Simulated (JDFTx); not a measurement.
System: ScB2(0001) (P6/mmm bulk; lattice of mp-2252, not re-optimised at this level), 1x1 cell of 4 atoms in 3 planes (Sc outermost, slab composition Sc2B2), area 8.57 Å² a face, 3.4 Å between the outermost planes in a cell 19.5 Å high; k mesh 8×8×1, Fermi width 0.01 Ha, no spin polarisation. Whether this polymorph is the ambient one wasn't checked. Neither spin polarisation nor a larger cell was tried.

Profiles through the double layer of this slab, charged, in SCCS (g09 parameters), water, 1 M NaCl; PBE, GBRV ultrasoft potentials, plane waves to 20/100 Ha, a modified build of JDFTx. z is the height above the outermost atoms, φ the plane-averaged electrostatic potential energy of an electron (zero in the bulk liquid), ρ_b the bound charge of solvent and ions, s the cavity shape function (0 in the solid, 1 in the liquid).

| z (Å) | n (e/Å³) | s | φ (eV) | ρ_b (10⁻³ e/Å³) |
|---|---|---|---|---|
| 0.84 | 0.1462 | 0.00 | -3.977 | 0.00 |
| 1.31 | 0.0500 | 0.00 | -2.483 | 0.00 |
| 1.77 | 0.0270 | 0.00 | -0.770 | 0.00 |
| 2.23 | 0.0138 | 0.00 | -0.068 | 0.01 |
| 2.70 | 0.0064 | 0.00 | 0.078 | 1.80 |
| 3.16 | 0.0027 | 0.09 | 0.034 | 3.69 |
| 3.63 | 0.0011 | 0.82 | 0.024 | 1.43 |
| 4.09 | 0.0005 | 1.00 | 0.020 | 0.52 |
| 4.56 | 0.0002 | 1.00 | 0.018 | 0.21 |
| 5.02 | 0.0001 | 1.00 | 0.015 | 0.09 |
| 5.48 | 0.0000 | 1.00 | 0.013 | 0.04 |
| 5.95 | 0.0000 | 1.00 | 0.011 | 0.02 |
| 6.41 | 0.0000 | 1.00 | 0.010 | 0.01 |
| 6.88 | 0.0000 | 1.00 | 0.008 | 0.01 |
| 7.34 | 0.0000 | 1.00 | 0.007 | 0.00 |
| 7.81 | 0.0000 | 1.00 | 0.006 | 0.00 |

Question: Is the electrode positively or negatively charged, and roughly by how much?

Answer: Negatively: σ = -5.9 μC/cm² per face. The liquid's bound charge is of the opposite sign overall, and far from the surface φ decays with the screening length (3.0 Å).
